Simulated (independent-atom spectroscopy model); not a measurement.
Calculated thin-foil intensities (RBEB ionisation, xraylib yields and rates) for an ideal detector. Only a fixed set of main lines is modelled (Kα, Kβ; from Sc Lℓ, Lη, Lα, Lβ1-4,6,15, Lγ1-3; from Gd Mα and Mβ, which are rough), and Siegbahn partners within 80 eV are merged at their weighted mean. Lines under 0.5 % are left out. Conditions: 200 keV beam, spectrum up to 40 keV.

Problem. Every element of the compound shows at least one peak. Which elements are present, and in what ratio?

```tsv
energy (keV)	relative intensity
1.686	1.9
1.762	0.71
1.922	48.7
1.996	20.8
2.068	3.1
2.634	1.8
2.806	0.54
2.984	48.1
3.151	18.3
3.188	3.8
3.223	4.5
3.348	4.4
3.437	1.2
3.520	1.7
3.604	100.0
3.747	0.81
3.844	43.7
3.915	16.8
3.980	0.78
4.101	12.6
4.349	5.6
4.600	3.4
14.933	27.1
16.734	4.4
17.013	0.60
21.990	5.7
22.163	10.7
24.932	2.9
26.111	8.7
26.359	16.3
29.710	4.6
30.393	0.89
```

In this model the signal per atom, relative to the largest, is 0.974 for the peak at 1.922, 0.963 for the peak at 2.984, 1.00 for the peak at 3.604.

Solution. YAgSb₂. Assignments: 1.686 Y Lℓ, 1.762 Y Lη, 1.922 Y Lα1,2, 1.996 Y Lβ1, 2.068 Y Lβ3,4, 2.634 Ag Lℓ, 2.806 Ag Lη, 2.984 Ag Lα1,2, 3.151 Ag Lβ1, 3.188 Sb Lℓ, 3.223 Ag Lβ3,4, 3.348 Ag Lβ2,15, 3.437 Sb Lη, 3.520 Ag Lγ1, 3.604 Sb Lα1,2, 3.747 Ag Lγ2,3, 3.844 Sb Lβ1, 3.915 Sb Lβ3,4, 3.980 Sb Lβ6, 4.101 Sb Lβ2,15, 4.349 Sb Lγ1, 4.600 Sb Lγ2,3, 14.933 Y Kα1,2, 16.734 Y Kβ1,3, 17.013 Y Kβ2, 21.990 Ag Kα2, 22.163 Ag Kα1, 24.932 Ag Kβ1,3, 26.111 Sb Kα2, 26.359 Sb Kα1, 29.710 Sb Kβ1,3, 30.393 Sb Kβ2. Intensity over signal per atom gives Y 48.7/0.974 ≈ 50, Ag 48.1/0.963 ≈ 50, Sb 100.0/1.00 ≈ 100, in the ratio 1 : 1 : 2.
